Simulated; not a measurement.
A structure of BN relaxed with PBEsol (plane waves to 420 eV, PAW, scalar-relativistic); single points at other levels follow on the same geometry (PAW; HSE06 at 420 eV on a 8×8×8 k-mesh; no spin-orbit coupling). Space group R3m (No. 160).

```xyz
6
Lattice="3.5722 2.0624 1.0227 -3.5722 2.0624 1.0227 0.0000 -4.1248 1.0227" Properties=species:S:1:pos:R:3 pbc="T T T"
B     -2.3301    -1.3453     1.7381
B      2.3301    -1.3453     1.7381
B      0.0000     2.6906     1.7381
N     -1.2601    -0.7275     2.4683
N      1.2601    -0.7275     2.4683
N      0.0000     1.4551     2.4683
```

```json
[
 {"level": "PBEsol", "gap (eV)": "2.83", "kind": "indirect", "conduction minimum": "T"},
 {"level": "HSE06", "gap (eV)": "[?]", "kind": "–", "conduction minimum": "[?]"}
]
```

Problem. Fill in the missing entries.

Solution. 
- HSE06, gap (eV): 4.25
- HSE06, conduction minimum: T

HSE06 gaps come from a coarse mesh plus a few chosen points, so they may be too large. No spin polarisation in the result.

The run could not lose the symmetry of its start.

The first start was generated by placing the elements on the sites of a structure type. Materials Project lists a structure of BN in the same space group, R3m (No. 160); the sites were not compared with it, nor with measured phases. Known forms of BN include space group No. 186, 194, 216.
